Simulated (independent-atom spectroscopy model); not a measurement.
Simulated ion backscattering from a thin film (Rutherford cross sections with L'Ecuyer screening, mean atomic weights, no energy loss or resonances); ideal resolution, and atoms about as light as the ion give no peak. Conditions: 2 MeV ⁴He ions, scattering angle 120°.

Task: Which composition gives this spectrum?

```csv
energy (keV),relative intensity
1052,6.0
1469,2.8
1858,100.0
```

In this model the signal per atom, relative to the largest, is 0.0179 for the peak at 1052, 0.0828 for the peak at 1469, 1.00 for the peak at 1858.

A. K₂Dy₅F₁₀
B. K₂Dy₃F₁₂
C. KDy₃F₁₀
D. K₂Dy₅F₁₁

Result: C. Assignments: 1052 F, 1469 K, 1858 Dy. Intensity over signal per atom gives F 6.0/0.0179 ≈ 330, K 2.8/0.0828 ≈ 33, Dy 100.0/1.00 ≈ 100, in the ratio 10 : 1 : 3.
